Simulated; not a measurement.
Input:

Input:
```yaml
crystal:
  lattice:
    - [5.4340842009, 0.0, 0.0]
    - [0.0, 6.2008867735, 0.0]
    - [0.0, 0.0, 3.0005240202]
  atoms:
    - { symbol: As, position: [0.3291826932, 0.8667853095, 0.5] }
    - { symbol: As, position: [0.6708173068, 0.1332146905, 0.5] }
    - { symbol: As, position: [0.8291826932, 0.6332146905, 0.0] }
    - { symbol: As, position: [0.1708173068, 0.3667853095, 0.0] }
    - { symbol: Ru, position: [0.5, 0.5, 0.5] }
    - { symbol: Ru, position: [0.0, 0.0, 0.0] }
kpoints:
  mp_grid: { grid: [5, 5, 9] }
hamiltonian:
  xc: r2scan
  pseudopotentials: { paw: { folder: ./paw }, kind: paw }
scf:
  occupations: { method: gaussian, width: 0.01 }
relax:
  f_tol: 0.01
  max_steps: 60
  cell: { stress_tol: 0.015 }
output: { eigenvalues: true }
```

Output (shortened):

```
Pseudopotential: As, paw, valence charge 15
Pseudopotential: Ru, paw, valence charge 16
Functional definition: r2SCAN
Crystal: 6 atoms, lattice volume = 101.106 Å³
Basis set: ecut = 500 eV, 2579 PW (Γ), exchange–correlation on 160×192×96 points (64 copies of the dense FFT grid, shifted against one another)
Bands: 56, of which v1, the nominal top of the filled ones, is band 46 counted from 1 (45 counted from 0)
Symmetry: 8 space group operations
Space group: Pnnm (ITA 58), of the structure as read, at distance tolerance 4.7e-5 Å
k-points: 45 of 225
SCF iter   1: F=—  HF=-31242.925103 eV  |F-HF|=—  |Δ(HF+E_count)|=         —  Δρ=7.18e-2  dr2=4.58e0  dr2_τ=1.63e-1  ethr=3.10e-3  ⟨swp⟩=6.0  Hψ=8520  notcnv=0  defer=2
preconditioner: auto → Resta (q_TF=auto, 2.686 Å⁻¹)
SCF iter   2: F=—  HF=-31242.602231 eV  |F-HF|=—  |Δ(HF+E_count)|=   3.23e-1  Δρ=3.17e-2  dr2=1.07e0  dr2_τ=2.26e-1  ethr=3.10e-3  ⟨swp⟩=2.4  Hψ=5291  notcnv=0  defer=99
SCF iter   3: F=—  HF=-31242.541918 eV  |F-HF|=—  |Δ(HF+E_count)|=   6.03e-2  Δρ=2.03e-2  dr2=2.88e-1  dr2_τ=9.18e-3  ethr=1.16e-3  ⟨swp⟩=2.0  Hψ=2876  notcnv=0  defer=99
SCF iter   4: F=—  HF=-31242.571625 eV  |F-HF|=—  |Δ(HF+E_count)|=   2.97e-2  Δρ=4.19e-3  dr2=1.52e-2  dr2_τ=3.86e-4  ethr=3.13e-4  ⟨swp⟩=3.0  Hψ=4882  notcnv=0  defer=99
SCF iter   5: F=—  HF=-31242.572908 eV  |F-HF|=—  |Δ(HF+E_count)|=   1.28e-3  Δρ=1.26e-3  dr2=1.47e-3  dr2_τ=3.07e-5  ethr=1.65e-5  ⟨swp⟩=2.9  Hψ=4723  notcnv=0  defer=99
SCF iter   6: F=—  HF=-31242.573481 eV  |F-HF|=—  |Δ(HF+E_count)|=   5.73e-4  Δρ=3.37e-4  dr2=1.70e-4  dr2_τ=7.05e-6  ethr=1.60e-6  ⟨swp⟩=2.0  Hψ=4491  notcnv=0  defer=99
SCF iter   7: F=—  HF=-31242.573513 eV  |F-HF|=—  |Δ(HF+E_count)|=   3.23e-5  Δρ=9.99e-5  dr2=8.11e-6  dr2_τ=3.69e-7  ethr=1.85e-7  ⟨swp⟩=2.0  Hψ=3541  notcnv=0  defer=99
SCF iter   8: F=—  HF=-31242.573515 eV  |F-HF|=—  |Δ(HF+E_count)|=   1.81e-6  Δρ=1.56e-5  dr2=2.82e-7  dr2_τ=1.18e-8  ethr=8.81e-9  ⟨swp⟩=2.0  Hψ=4139  notcnv=0  defer=99
SCF iter   9: F=-31242.573515 eV  HF=-31242.573515 eV  |F-HF|=7.39e-9  |Δ(HF+E_count)|=   1.01e-7  Δρ=4.65e-6  dr2=2.06e-8  dr2_τ=4.73e-10  ethr=1.09e-10  ⟨swp⟩=10.9  Hψ=11463  notcnv=0
SCF 1 converged in 9 iterations: F = -31242.573515 eV  dr2 = 2.06e-8
relax step   1: F+E_penalty+E_count = -31242.57351523 eV  Δ(F+E_penalty+E_count) = +0.000e0 eV  max|allowed force component| = 2.172e-3 eV/Å  Δτ_max = 0.0000 Å  P = -0.008 GPa  Ω = 101.106 Å³  (9 SCF iters, dr2 threshold 1.00e-7 eV, accepted)
Crystal: 6 atoms, lattice volume = 101.105 Å³
Basis set: ecut = 500 eV, 2575 PW (Γ), exchange–correlation on 160×192×96 points (64 copies of the dense FFT grid, shifted against one another)
iter 1 solved again at ethr=7.09e-10 eV; its pass at ethr=3.10e-3 eV (dr2=6.52e-7 eV) is discarded
SCF iter   1: F=—  HF=-31242.573514 eV  |F-HF|=—  |Δ(HF+E_count)|=         —  Δρ=2.76e-5  dr2=8.35e-7  dr2_τ=2.21e-6  ethr=7.09e-10  ⟨swp⟩=3.0  Hψ=10274  notcnv=0
preconditioner: auto → Resta (q_TF=auto, 2.686 Å⁻¹)
SCF iter   2: F=—  HF=-31242.573516 eV  |F-HF|=—  |Δ(HF+E_count)|=   2.19e-6  Δρ=1.40e-5  dr2=1.08e-7  dr2_τ=2.41e-8  ethr=7.09e-10  ⟨swp⟩=2.0  Hψ=4500  notcnv=0
SCF iter   3: F=—  HF=-31242.573516 eV  |F-HF|=—  |Δ(HF+E_count)|=   1.48e-8  Δρ=7.37e-6  dr2=3.86e-8  dr2_τ=2.18e-9  ethr=1.17e-10  ⟨swp⟩=2.5  Hψ=3737  notcnv=0
SCF iter   4: F=—  HF=-31242.573516 eV  |F-HF|=—  |Δ(HF+E_count)|=   9.39e-9  Δρ=1.59e-6  dr2=2.45e-9  dr2_τ=2.18e-10  ethr=4.19e-11  ⟨swp⟩=2.0  Hψ=3290  notcnv=0
SCF iter   5: F=-31242.573516 eV  HF=-31242.573516 eV  |F-HF|=1.02e-10  |Δ(HF+E_count)|=  4.69e-10  Δρ=5.15e-7  dr2=2.00e-10  dr2_τ=1.12e-11  ethr=1.34e-12  ⟨swp⟩=4.1  Hψ=8913  notcnv=0
SCF 2 converged in 5 iterations: F = -31242.573516 eV  dr2 = 2.00e-10
relax step   2: F+E_penalty+E_count = -31242.57351633 eV  Δ(F+E_penalty+E_count) = -1.105e-6 eV  max|allowed force component| = 7.615e-4 eV/Å  Δτ_max = 0.0001 Å  P = -0.001 GPa  Ω = 101.105 Å³  energy of the carried Pulay correction = +1.776e-7 eV  (5 SCF …
Crystal: 6 atoms, lattice volume = 101.105 Å³
iter 1 solved again at ethr=4.04e-8 eV; its pass at ethr=3.10e-3 eV (dr2=3.71e-5 eV) is discarded
SCF iter   1: F=—  HF=-31242.573517 eV  |F-HF|=—  |Δ(HF+E_count)|=         —  Δρ=6.99e-7  dr2=3.48e-10  dr2_τ=1.11e-10  ethr=4.04e-8  ⟨swp⟩=4.0  Hψ=16729  notcnv=0
preconditioner: auto → Resta (q_TF=auto, 2.686 Å⁻¹)
SCF iter   2: F=—  HF=-31242.573515 eV  |F-HF|=—  |Δ(HF+E_count)|=   1.24e-6  Δρ=4.14e-7  dr2=1.73e-10  dr2_τ=2.01e-11  ethr=1.00e-12  ⟨swp⟩=3.7  Hψ=6839  notcnv=0
SCF iter   3: F=—  HF=-31242.573515 eV  |F-HF|=—  |Δ(HF+E_count)|=  1.46e-11  Δρ=2.38e-7  dr2=5.89e-11  dr2_τ=4.50e-12  ethr=1.00e-12  ⟨swp⟩=1.0  Hψ=2520  notcnv=0
SCF iter   4: F=—  HF=-31242.573515 eV  |F-HF|=—  |Δ(HF+E_count)|=  2.18e-11  Δρ=1.39e-7  dr2=2.43e-11  dr2_τ=1.53e-12  ethr=1.00e-12  ⟨swp⟩=1.0  Hψ=2520  notcnv=0
SCF iter   5: F=-31242.573515 eV  HF=-31242.573515 eV  |F-HF|=3.64e-12  |Δ(HF+E_count)|=  1.46e-11  Δρ=2.39e-8  dr2=6.64e-13  dr2_τ=3.78e-14  ethr=1.00e-12  ⟨swp⟩=5.3  Hψ=11993  notcnv=0
SCF 3 converged in 5 iterations: F = -31242.573515 eV  dr2 = 6.64e-13
relax step   3: F+E_penalty+E_count = -31242.57351532 eV  Δ(F+E_penalty+E_count) = +1.015e-6 eV  max|allowed force component| = 7.619e-4 eV/Å  Δτ_max = 0.0000 Å  P = -0.001 GPa  Ω = 101.105 Å³  stress off target by 1.36e-2 GPa  SCF on the basis re-selected at …
basis re-selected at this cell: Δ(F+E_penalty+E_count) = +1.015e-6 eV, ΔP =  0.000 GPa vs the last step
the relaxation is at rest under the 8 symmetry operations that the run kept from its start: a minimum is not shown …
SCF converged after 5 iterations
Stability not checked: this state was not tested for a lower state beside it, because too few of the mixer's solves of this state at the end of the SCF gave a …
Free energy (F): -31242.573515 eV
Harris-Foulkes:  -31242.573515 eV  (|F-HF|=3.64e-12)
Internal energy: -31242.573515 eV  (E = F + TS)
E sigma→0 (E₀):  -31242.573515 eV
Fermi energy:    14.483902 eV
--- Per-component energies (eV) ---
  E_band       = -1117.732940
  E_kinetic    = 1316.607519
  E_local      = -10037.730851  (includes V_loc(G=0)·N_el)
  E_nonlocal   = -742.048289
  E_hartree    = 5091.118350
  E_xc         = -594.608129
  E_vxc        = -797.157398  (∫ρ·V_xc dr)
  E_paw        = -15143.281809  (= ΣΔE_a)
  E_vpaw       = -1091.053283  (= ΣTr[D̂ρ^β])
  E_aug_tail   = 0.001267  (compensation charges beyond the density's cutoff)
  E_vtau       = 51.411400  (kinetic-family band-sum trace: ∫τ·v_τ [+ j·A + Jᵃ·Aᵃ] dr)
  E_ewald      = -11126.180092
  E_core_change = -6.451482  (= ΣΔE_core)
  E_smearing   =  0.000000  (= −TS)
  E_closure    = 0.000000  (closes the sum)
  Σ components = -31242.573515   (vs F -31242.573515, Δ=0.00e0)
  [band-id]    e_kinetic+e_local+e_nonlocal+2·e_hartree+e_vxc+e_vpaw+e_augmentation_tail+e_vtau = -1117.732936   (vs E_band -1117.732940, Δ=4.88e-6)
--- Forces (eV/Å), atoms counted from 1 ---
  atom   1  As     0.00024911     0.00076187     0.00000000
  atom   2  As    -0.00024911    -0.00076187     0.00000000
  atom   3  As     0.00024911    -0.00076187     0.00000000
  atom   4  As    -0.00024911     0.00076187     0.00000000
  atom   5  Ru     0.00000000     0.00000000     0.00000000
  atom   6  Ru     0.00000000     0.00000000     0.00000000
  max |Σ_I F_I| component: 2.17e-19 eV/Å
--- Stress (GPa, compression-positive) ---
        0.013646       0.000000       0.000000
        0.000000      -0.006434       0.000000
        0.000000       0.000000      -0.011385
  P = ⅓ Tr σ = -0.0014 GPa (-0.014 kbar)
--- Band table (eV; the first three rows and the last of 45) ---
  k-point 0: bands = ["-59.9908", "-59.9905", "-29.3469", "-29.3468", "-29.2638", "-29.2629", "-29.0709", "-29.0708", "-21.9683", "-21.9661", "-21.9211", "-21.9164", "-21.9032", "-21.9025", "-21.8881", "-21.8847", "-21.8420", "-21.8389", "-21.8336", …
  k-point 1: bands = ["-59.9889", "-59.9887", "-29.3441", "-29.3440", "-29.2884", "-29.2875", "-29.0686", "-29.0685", "-21.9649", "-21.9628", "-21.9226", "-21.9182", "-21.8989", "-21.8982", "-21.8884", "-21.8854", "-21.8424", "-21.8397", "-21.8354", …
  k-point 2: bands = ["-59.9841", "-59.9839", "-29.3503", "-29.3495", "-29.3370", "-29.3369", "-29.0626", "-29.0626", "-21.9565", "-21.9548", "-21.9263", "-21.9227", "-21.8894", "-21.8879", "-21.8872", "-21.8871", "-21.8431", "-21.8415", "-21.8400", …
  k-point 44: bands = ["-59.9750", "-59.9750", "-29.4649", "-29.4649", "-29.3237", "-29.3237", "-29.0515", "-29.0515", "-21.9416", "-21.9415", "-21.9292", "-21.9291", "-21.8951", "-21.8950", "-21.8680", "-21.8679", "-21.8504", "-21.8502", "-21.8405", …
--- Relaxed structure (2 steps of the walk, 2 accepted, 1 SCFs on fresh bases) ---
  F+E_penalty+E_count = -31242.57351532 eV   max|allowed force component| = 7.619e-4 eV/Å   (the final SCF, on the basis selected at the relaxed cell)
  cell:  # Å, volume = 101.1045 Å³
    - [5.433150790812475, 0.0, 0.0]
    - [0.0, 6.200991512763378, 0.0]
    - [0.0, 0.0, 3.0009431317966793]
  atoms:
    - { symbol: As, position: [0.32920514933674244, 0.8667826719372375, 0.5] }
    - { symbol: As, position: [0.6707948506632576, 0.1332173280627625, 0.5] }
    - { symbol: As, position: [0.8292051493367427, 0.6332173280627625, 0.0] }
    - { symbol: As, position: [0.17079485066325764, 0.3667826719372375, 0.0] }
    - { symbol: Ru, position: [0.5, 0.5, 0.5] }
    - { symbol: Ru, position: [0.0, 0.0, 0.0] }
```

Cost: roughly 2.7 core-minutes on shared cores.

The workflow started from a Materials Project entry (that database holds measured and hypothetical structures alike); the Crystallography Open Database files this formula in space group No. 58, but the cells were not matched. Whether it is the stable phase at ambient conditions was not checked. Symmetry was held in the r²SCAN relaxation; whether a distortion lowers the energy is not shown. The run is not spin-polarised. Spin–orbit coupling is left out wherever it is not named.

Potentials: the earlier of the program's two PAW sets. The files were generated under PBE; for other functionals the program regenerates the frozen cores, and for LDA and PBEsol the local potential too.

The program is a plane-wave DFT code.
